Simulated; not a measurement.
Nb2NS2:
```xyz
5
Lattice="3.3063 0.0000 0.0000 -1.6531 2.8633 0.0000 0.0000 0.0000 37.0000" Properties=species:S:1:pos:R:3 pbc="T T F"
S      0.0000     1.9089    15.7561
Nb     1.6531     0.9544    17.3599
N      0.0000     0.0000    18.5000
Nb     0.0000     1.9089    19.6401
S      1.6531     0.9544    21.2439
```
Free-standing layer in the xy plane with vacuum along z and no interaction between images.

Relaxed with PBE.

### Question
Decompose the optical modes at Γ and say which are infrared and Raman allowed.

### Answer
Point group -3m: 2A1g + 2A2u + 2Eg + 2Eu. Infrared: A2u, Eu. Raman: A1g, Eg.

### Question
Assign frequencies (DFPT, plane-wave PAW PBE).

### Answer
Eg 132, A1g 205, Eg 254, Eu 267, A2u 370, A1g 400, A2u 428, Eu 535 cm⁻¹.

Space group P-3m1 (M2XT2 MXene (fcc sites)-type). The layer was typed in or built on a layer type; whether it exists free-standing was not checked. The cell was relaxed with PBE under the symmetry of its start; its stability against distortions is not shown here. The workflow began spin-polarised and lost its moments. As this level gives no gap, phonon frequencies hold no LO–TO term and depend on the k-mesh and smearing (Fermi–Dirac, 0.1 eV here).

Potentials: the later of the program's two PAW sets.
